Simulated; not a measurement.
**Property card for Ti**

Ti:
```
Ti
1.0
    4.58056     0.00000     0.00000
   -2.29028     3.96688     0.00000
    0.00000     0.00000     2.83109
Ti
3
Direct
  0.00000   0.00000   0.00000
  0.33333   0.66667   0.50000
  0.66667   0.33333   0.50000
```

Space group P6/mmm (No. 191); conventional cell a = b = 4.5806 Å, c = 2.8311 Å, α = β = 90.00°, γ = 120.00°.

Method: PBE in a plane-wave PAW code. Geometry: relaxed at this level of theory. Other levels are named where they apply.

Cell and energy:

```
Property              Value
---------------  ----------
Volume per atom    17.15 Å³
Density          4.64 g/cm³
```

Electronic structure:

```
Item                                                                         Value
------------------------------------  --------------------------------------------
Electronic character                                             metallic (no gap)
Density of states at the Fermi level  0.79 states/eV per atom (mean over ±0.08 eV)
```

Mechanics:

```
Quantity                                                                                        Result
--------------------------------------------  --------------------------------------------------------
Bulk modulus (Birch–Murnaghan fit)                                                           1120 kbar
Pressure derivative B′                                                                             3.6
Elastic constants (relaxed ions, GPa)         C11 = 194, C12 = 83.3, C13 = 52.1, C33 = 243, C44 = 52.2
Mechanical stability                                            stable (all eigenvalues of C positive)
Hill bulk and shear moduli                                                            112 and 60.0 GPa
Young's modulus                                                                                153 GPa
Poisson's ratio                                                                                   0.27
Debye temperature from the elastic constants                                                     462 K
```

This is a known high-pressure phase of the composition, computed here at zero pressure and temperature. The PBE relaxation kept the symmetry of its start; whether a distortion lowers the energy is not shown. The run is not spin-polarised. As this level gives no gap, shear constants depend on the k-mesh and smearing (Fermi–Dirac, 0.1 eV here). Axis ratios of metals converge slowly with the k-mesh, so a and c are less sure than the volume.

Potentials: the later of the program's two PAW sets.
